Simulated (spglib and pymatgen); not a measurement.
Space group I4/mmm (No. 139); a = b = 4.1394 Å, c = 3.6045 Å, α = β = γ = 90.00°

```csv
atom,site,symmetry,x,y,z
Hg,2a,4/mmm,0.0000,0.0000,0.0000
```

Q: How many optical modes are there at Γ, of which symmetry, and which show in IR and Raman spectra?

A: Point group 4/mmm, 1 atom in the primitive cell, 3 modes. Γ = A2u + Eu. Acoustic: A2u + Eu. IR active: none. Raman active: none. Silent: none. (Labels as in phonopy's character tables, standard setting.)

The structure is the DFT-relaxed one (GGA, GGA+U or r2SCAN) of Materials Project entry mp-569289. (spglib and pymatgen; tolerance 0.01 Å.)
